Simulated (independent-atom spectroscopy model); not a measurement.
Calculated: specular X-ray reflectivity by Parratt recursion with Névot-Croce roughness and Henke factors; no beam divergence or background; θ is the grazing angle of incidence, not 2θ. Photon energy 17479.3 eV (λ = 0.7093 Å).

**Question.** A film of CdTe lies on GaN (density 6.15 g/cm³, roughness 0.79 nm). What thickness, density and surface roughness give this curve?

```
θ (°)  log₁₀ R
 0.08    -0.02
 0.11    -0.03
 0.14    -0.08
 0.17    -1.48
  0.2    -1.34
 0.23    -1.80
 0.26    -2.42
 0.29    -2.55
 0.32    -2.57
 0.35    -2.82
 0.38    -3.27
 0.41    -3.54
 0.44    -3.51
 0.47    -3.60
  0.5    -3.89
 0.53    -4.31
 0.56    -4.44
 0.59    -4.41
 0.62    -4.54
 0.65    -4.87
 0.68    -5.26
 0.71    -5.33
 0.74    -5.31
 0.77    -5.49
  0.8    -5.85
 0.83    -6.22
 0.86    -6.26
 0.89    -6.27
 0.92    -6.49
 0.95    -6.89
 0.98    -7.24
 1.01    -7.26
 1.04    -7.31
 1.07    -7.55
  1.1    -7.99
 1.13    -8.33
 1.16    -8.34
 1.19    -8.42
 1.22    -8.71
```

**Answer.** The curve was made with thickness 13.7 nm, density 5.74 g/cm³ and roughness 0.8 nm. In a fit the fringe spacing fixes the thickness, the fringe contrast the density (the film is lighter than the substrate, whose critical angle can dominate), and the decay at high angle the roughness.
